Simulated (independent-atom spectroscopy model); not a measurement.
## MgTeH₁₂O₉: X-ray fluorescence

Material: MgTeH₁₂O₉, density 2.396 g/cm³ (from a DFT-relaxed cell). Calculated with the Sherman equation for a thick sample under monochromatic light: primary fluorescence only, ideal detector. Only a fixed set of main lines is modelled (Kα, Kβ; from Sc Lℓ, Lη, Lα, Lβ1-4,6,15, Lγ1-3; from Gd Mα and Mβ, which are rough), and Siegbahn partners within 80 eV are merged at their weighted mean. Lines under 1 keV or 0.3 % are left out.

Input settings:

```yaml
task: "xrf"
elements: ["Mg", "Te", "H", "O"]
counts: [1, 1, 12, 9]
density: 2.396   # g/cm^3
photon_energy: 15.0   # keV
incidence_angle: 30   # deg
take_off_angle: 60   # deg
```

Conditions: 15 keV photons, incidence 30°, take-off 60° from the surface.

```csv
energy (keV),assignment,relative intensity,depth (μm)
3.335,Te Lℓ,2.8,9.8
3.606,Te Lη,1.5,12
3.768,"Te Lα1,2",100.0,13
4.029,Te Lβ1,66.5,15
4.101,"Te Lβ3,4",43.6,16
4.173,Te Lβ6,1.0,16
4.302,"Te Lβ2,15",17.9,17
4.572,Te Lγ1,5.7,9.5
4.829,"Te Lγ2,3",4.9,8.4
```

The depth is the 1/e sampling depth of each line in this geometry.

No peak is listed for Mg, H, O: its lines are not excited, lie outside the range or fall under the cut.
